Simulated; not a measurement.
MgI2 (CdI2 type), relaxed and computed with several functionals (plane waves, PAW).

```tsv
functional	a (Å)	c (Å)	V (Å³/atom)	gap (eV)	ΔH_f (eV/atom)	ε∞	ε0	highest Γ mode, no LO–TO term (cm⁻¹)	electron conductivity mass (mₑ)
LDA	(withheld)	(withheld)	(withheld)	(withheld)	(withheld)	(withheld)	(withheld)	(withheld)	(withheld)
PBE+D3(BJ)	4.124	6.832	33.55	3.50	-1.07	4.37	7.55	266	0.46
r²SCAN+D4	4.165	6.971	34.91	4.17	-1.23	3.89	7.10	263	0.49
```

Question: Complete the blanks.

Answer: 
- LDA, a (Å): 4.076
- LDA, c (Å): 6.689
- LDA, V (Å³/atom): 32.09
- LDA, gap (eV): 3.30
- LDA, ΔH_f (eV/atom): -1.07
- LDA, ε∞: 4.60
- LDA, ε0: 7.65
- LDA, highest Γ mode, no LO–TO term (cm⁻¹): 269
- LDA, electron conductivity mass (mₑ): 0.42

Weakly bound layers, chains or molecules computed without a dispersion correction, so cells and soft constants are ill determined: MgI2, CdI2 type with LDA. All cells were relaxed under the symmetry of their starts (and spin orders); stability against distortions was not tested throughout. Scalar-relativistic: spin–orbit coupling is off unless named, which matters more the heavier the elements.

Potentials: the later of the program's two PAW sets.

The program is a plane-wave DFT code.

Formation energies count from the lowest solids of the elements computed at the same level, not from gases.
